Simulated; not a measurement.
The relaxed structure here is a generated cell of TiO: the first start was made by a random draw of sites in a space group, and the end was not matched to a known phase here, so it may be hypothetical.

A relaxed structure of TiO. Space group P4/mmm (No. 123). These are PBE (plane waves to 420 eV, PAW, scalar-relativistic) values and carry that method's errors.

```xyz
6
Lattice="4.1540 0.0000 0.0000 0.0000 4.1540 0.0000 0.0000 0.0000 4.0830" Properties=species:S:1:pos:R:3 pbc="T T T"
O      0.0000     2.0770     2.0415
O      2.0770     0.0000     2.0415
O      2.0770     2.0770     0.0000
Ti     0.0000     2.0770     0.0000
Ti     2.0770     0.0000     0.0000
Ti     2.0770     2.0770     2.0415
```

```json
{
  "volume_per_atom": "11.74 Å³",
  "density": "4.52 g/cm³",
  "band_gap": "zero (metallic)",
  "Density of states at the Fermi level": "about 0.60 states/eV/atom (0.05 eV Fermi–Dirac broadening, 11×11×11 k-mesh)",
  "shortest_distances": "O–Ti 2.04 Å; O–O 2.91 Å; Ti–Ti 2.91 Å",
  "k-mesh": "11×11×11"
}
```

Band energies at high-symmetry points (eV from the Fermi level; labels of this space group; no spin-orbit coupling), from −5 eV up to 0.8 eV:

```json
[
 {"point": "Γ", "energies": "-4.85 -4.68 -3.92 -3.92 -2.55 -2.41 -2.41 -2.00 0.57"},
 {"point": "X", "energies": "-4.87 -4.84 -4.77 -2.17 -0.61 -0.13 -0.01 0.69"},
 {"point": "M", "energies": "-3.26 -0.60 -0.21 -0.21 0.64 0.64 0.78"},
 {"point": "Z", "energies": "-4.31 -4.31 -2.20 -1.50 -0.11 0.60 0.60"},
 {"point": "R", "energies": "-0.93 -0.14 0.63"},
 {"point": "A", "energies": "-3.64 -0.14 -0.14"}
]
```

No spin polarisation in the result. No Hubbard U is applied.

The run could not lose the symmetry of its start: the end is stationary, and may be a saddle point rather than a minimum.

All atoms sit on sites fixed by symmetry, so only the cell could relax.
